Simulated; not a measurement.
Relaxing PaSi2 (AlB2-type structure)

Computed with an electronic-structure code (plane waves, PAW, 420 eV cutoff): PBEsol, scalar-relativistic, collinear spin, 10×10×8 k-mesh, Gaussian smearing of 0.05 eV. The datasets are the program's generated set soft_2.

The cell came from substitution into a structure type; whether the compound takes it is for experiment to say.

The first cell:

```cif
data_structure
_symmetry_space_group_name_H-M 'P 1'
_symmetry_Int_Tables_number 1
_cell_length_a 4.1903
_cell_length_b 4.1903
_cell_length_c 4.5371
_cell_angle_alpha 90.000
_cell_angle_beta 90.000
_cell_angle_gamma 120.000
_cell_volume 68.99
loop_
_atom_site_label
_atom_site_type_symbol
_atom_site_fract_x
_atom_site_fract_y
_atom_site_fract_z
_atom_site_occupancy
Pa1 Pa 0.00000 0.00000 0.00000 1
Si1 Si 0.33333 0.66667 0.50000 1
Si2 Si 0.66667 0.33333 0.50000 1
```

Starting moments (μB, in the order of the atoms): 2.0, 0.0, 0.0.

The first steps of the search for zero pressure:

```
run   level  k-mesh        kind  V (Å³/atom)  P (GPa)  gap on the mesh (eV)  largest moment (μB)
  1  PBEsol   6×6×4  fixed cell        23.00    -19.0                 metal                 0.14
```

(1) At which volume does PBEsol reach zero pressure?

Answer:

(1) 18.10 Å³/atom, about 21.3 % under the start.

The steps that followed:

```
run   level   k-mesh                                   kind  V (Å³/atom)  P (GPa)  E − E(final) (meV/atom)  gap on the mesh (eV)  largest moment (μB)
  2  PBEsol    6×6×4  shape and atoms relaxed, volume fixed        23.00    -19.9                        –                 metal                 0.00
  3  PBEsol    6×6×4  shape and atoms relaxed, volume fixed        21.85    -17.7                        –                 metal                 0.00
  4  PBEsol    6×6×4  shape and atoms relaxed, volume fixed        20.76    -14.5                        –                 metal                 0.00
  5  PBEsol    6×6×4  shape and atoms relaxed, volume fixed        19.72    -10.2                        –                 metal                 0.00
  6  PBEsol    6×6×4  shape and atoms relaxed, volume fixed        18.73     -4.7                        –                 metal                 0.00
  7  PBEsol    6×6×4  shape and atoms relaxed, volume fixed        18.07     -0.1                        –                 metal                 0.00
  8  PBEsol  10×10×8  shape and atoms relaxed, volume fixed        18.07      0.2                      0.0                 metal                 0.00
  9  PBEsol  10×10×8  shape and atoms relaxed, volume fixed        18.15     -0.3                      0.0                 metal                 0.00
 10  PBEsol  10×10×8  shape and atoms relaxed, volume fixed        18.10      0.0                      0.0                 metal                 0.00
```

Cell and atoms are those of this level's equilibrium.

The final structure (symmetry read at 0.01 Å). Symmetry: P6/mmm, No. 191, hexagonal system. The conventional cell has a = 4.015 Å, b = 4.015 Å, c = 3.890 Å, α = 90.00°, β = 90.00°, γ = 120.00°. Pa (site symmetry 6/mmm) is surrounded by 12 Si at 3.03 Å. Si (site symmetry -6m2) is surrounded by 3 Si at 2.32 Å. (Shells end 15 % past the nearest neighbour.)

```
atom  site  symmetry       x       y       z
  Pa    1a     6/mmm  0.0000  0.0000  0.0000
  Si    2d      -6m2  0.3333  0.6667  0.5000
```

At the final geometry the gap, band path included, is zero (metallic) and no site carries a moment. The equation of state gives B0 = 146 GPa and B0′ = 4.6. Against the elements' standard states, run alike and uncorrected, the formation energy is -0.58 eV/atom. The runs in the table took roughly 2.4 core-minutes.

**Reading the result.**

The calculation's cell holds 21 valence electrons, an odd number. Without magnetic order each band takes two, so one stays part-filled and the crystal must be a metal. (Only strong correlation, outside this picture, could make a Mott insulator of it.)

For elements this heavy, spin–orbit coupling would shift levels and gaps; it isn't included here. The run wasn't fully tested for a lower electronic state. The starting moments died out; a magnetic state reached from other starts isn't excluded.
